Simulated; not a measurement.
HfGe2N4:
```yaml
crystal:
  lattice:
    - [3.13334, 0.00000, 0.00000]
    - [-1.56667, 2.71355, 0.00000]
    - [0.00000, 0.00000, 41.00000]
  atoms:
    - { symbol: N, position: [0.33333, 0.66667, 0.41288] }
    - { symbol: Ge, position: [0.66667, 0.33333, 0.42630] }
    - { symbol: N, position: [0.66667, 0.33333, 0.47156] }
    - { symbol: Hf, position: [0.00000, 0.00000, 0.50000] }
    - { symbol: N, position: [0.33333, 0.66667, 0.52844] }
    - { symbol: Ge, position: [0.33333, 0.66667, 0.57370] }
    - { symbol: N, position: [0.66667, 0.33333, 0.58712] }
```
Free-standing layer in the xy plane with vacuum along z and no interaction between images.

Relaxed with r²SCAN+D4.

Question: Tabulate the total density of states from r²SCAN+D4 (plane waves, PAW).

Answer: States/eV per cell of 7 atoms, means over 0.25 eV bins, energy of the bin centre from the valence-band maximum.

```tsv
E (eV)	total
-7.90	0.96
-7.65	0.86
-7.40	0.80
-7.15	1.30
-6.90	1.69
-6.65	0.35
-6.40	0.85
-6.15	0.97
-5.90	1.13
-5.65	2.80
-5.40	2.46
-5.15	1.82
-4.90	1.70
-4.65	4.48
-4.40	3.94
-4.15	5.05
-3.90	5.21
-3.65	4.65
-3.40	3.30
-3.15	3.26
-2.90	2.18
-2.65	2.54
-2.40	4.36
-2.15	4.46
-1.90	2.67
-1.65	3.23
-1.40	5.27
-1.15	4.62
-0.90	7.10
-0.65	2.58
-0.40	0.61
-0.15	0.47
0.10	0.01
0.35	0.00
0.60	0.00
0.85	0.00
1.10	0.00
1.35	0.00
1.60	0.00
1.85	0.40
2.10	0.75
2.35	0.83
2.60	0.99
2.85	1.28
3.10	1.49
3.35	1.31
3.60	1.14
3.85	1.43
4.10	1.81
4.35	2.87
4.60	3.12
4.85	3.27
5.10	2.82
5.35	2.53
5.60	2.19
5.85	2.37
6.10	2.09
6.35	1.89
```

Space group P-3m1 (MA2Z4 (octahedral core, outer Z over the far inner Z)-type). The layer was typed in or built on a layer type; whether it exists free-standing was not checked. Symmetry was held in the r²SCAN+D4 relaxation; its stability against distortions is not shown here. No spin polarisation was allowed. Spin–orbit coupling is left out wherever it is not named.

Potentials: the later of the program's two PAW sets.
